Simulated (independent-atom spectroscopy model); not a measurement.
X-ray reflectivity of AlN / Ta / SnO₂ / SiO₂

Calculated: specular X-ray reflectivity by Parratt recursion with Névot-Croce roughness and Henke factors; no beam divergence or background; θ is the grazing angle of incidence, not 2θ. Photon energy 8047.8 eV; layers from the top.

```
layer  density (g/cm³)  thickness (nm)  roughness of its top (nm)
  AlN             2.86            17.4                       0.26
   Ta            14.34            38.3                       0.34
 SnO₂             6.37              41                       0.47
 SiO₂              2.2       substrate                       0.56
```

```
θ (°)  log₁₀ R
 0.06     0.00
 0.07     0.00
 0.08     0.00
 0.09     0.00
  0.1    -0.01
 0.11    -0.01
 0.12    -0.01
 0.13    -0.01
 0.14    -0.01
 0.15    -0.01
 0.16    -0.01
 0.17    -0.01
 0.18    -0.01
 0.19    -0.01
  0.2    -0.01
 0.21    -0.02
 0.22    -0.02
 0.23    -0.02
 0.24    -0.03
 0.25    -0.03
 0.26    -0.04
 0.27    -0.05
 0.28    -0.07
 0.29    -0.09
  0.3    -0.13
 0.31    -0.15
 0.32    -0.16
 0.33    -0.15
 0.34    -0.13
 0.35    -0.11
 0.36    -0.10
 0.37    -0.10
 0.38    -0.10
 0.39    -0.11
  0.4    -0.12
 0.41    -0.13
 0.42    -0.15
 0.43    -0.18
 0.44    -0.22
 0.45    -0.27
```

Away from its ends the grid shows 1 minimum deeper than 0.02 in log₁₀ R, and log₁₀ R is -0.3 at 0.45°.
